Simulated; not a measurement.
Given:

Starting cell, FeCo (CsCl type):

```xyz
2
Lattice="2.8450 0.0000 0.0000 0.0000 2.8450 0.0000 0.0000 0.0000 2.8450" Properties=species:S:1:pos:R:3 pbc="T T T"
Fe     0.0000     0.0000     0.0000
Co     1.4225     1.4225     1.4225
```

In this cell atom 2 (Co, nearest neighbour Fe at 2.464 Å; its periodic images, 2.8 Å or more away, move with it) is moved by s towards the nearest neighbour, unit vector (-0.577, -0.577, -0.577); all other atoms and the cell stay fixed.

All values below come from PBE (plane waves to 420 eV, PAW, scalar-relativistic). k mesh 13×13×13 (Γ-centred), Fermi-Dirac smearing 0.05 eV. Energies are smeared free energies. With partly filled bands, energies and forces of such displacements shift with the k mesh and the smearing. FeCo was relaxed with its symmetry unable to fall. Relaxed FeCo ends ferromagnetic. The PAW data are the program's earlier set. The magnetic order is the one the run started from; other orders were not tried. The zero of ΔE is the undisplaced structure.

The scan covers s from -0.490 to 0.490 Å in 11 points.

Problem. Is this a single well or a double well?

Solution. A single well with its minimum at or next to zero displacement.

Problem. Is the energy the same for equal positive and negative displacements?

Solution. Even: the same for both signs. With its periodic images moving along, the atom's site symmetry in this cell is m-3m.

Problem. What is the energy change at s = 0.490 Å?

Solution. 1035 meV/cell.

Problem. What force acts on the atom along the line at s = -0.490 Å?

Solution. 5.45 eV/Å.

Problem. What is the force constant k = d²E/ds² of this move at s = 0?

Solution. 6.30 eV/Å².

(A displaced cell: forces are minus the slopes of the energy, force constants its curvatures, and phonons follow from these.)
